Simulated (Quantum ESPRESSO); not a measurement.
Field gradients of LiBH4 from the PAW reconstruction of the field gradient on a scalar-relativistic PBE ground state (a modified build of Quantum ESPRESSO, JTH datasets), 30 Ha, k-mesh 6×6×5 through Γ:

```
LiBH4
1.0
    4.07291     0.00000     0.00000
   -0.00026     4.08036     0.00000
   -0.01060    -0.01912     5.06664
Li B H
2 2 8
Direct
  0.74821   0.75907   0.74959
  0.25179   0.24093   0.25041
  0.25768   0.24425   0.75149
  0.74232   0.75575   0.24851
  0.75736   0.50740   0.38826
  0.24264   0.49260   0.61174
  0.99556   0.74898   0.10963
  0.00444   0.25102   0.89037
  0.75601   0.00126   0.38170
  0.24399   0.99874   0.61830
  0.50548   0.24997   0.88777
  0.49452   0.75003   0.11223
```
The geometry is a computed Materials Project entry, not a measured one. It is LiBH4 in P-1; whether this form has been observed was not checked. Stability against distortions was not tested. Forces on the atoms reach 0.68 eV/Å at this level.

Vzz is the sum of three terms, each taken along its main axis: the smooth valence density, the ions (nucleus and frozen core) with the augmentation charges of all other spheres, and the all-electron minus smooth density in the atom's own sphere. The split hangs on the datasets.  Cores are frozen. Against all-electron runs on small test molecules, this scheme's |Vzz| missed by −3 to +1 % on H.

| site | smooth valence density | ions and other spheres | own sphere | Vzz (a.u.) |
|---|---|---|---|---|
| H1 (atoms 5, 6) | -0.300 | 0.462 | … | … |
| H2 (atoms 7, 8) | -0.296 | 0.449 | … | … |
| H3 (atoms 9, 10) | -0.307 | 0.497 | … | … |
| H4 (atoms 11, 12) | -0.305 | 0.480 | … | … |

**Question.** What belongs in the gaps?

**Answer.** 
- H1 (atoms 5, 6), own sphere: -0.001
- H1 (atoms 5, 6), Vzz (a.u.): 0.161
- H2 (atoms 7, 8), own sphere: -0.001
- H2 (atoms 7, 8), Vzz (a.u.): 0.152
- H3 (atoms 9, 10), own sphere: -0.001
- H3 (atoms 9, 10), Vzz (a.u.): 0.190
- H4 (atoms 11, 12), own sphere: -0.001
- H4 (atoms 11, 12), Vzz (a.u.): 0.175
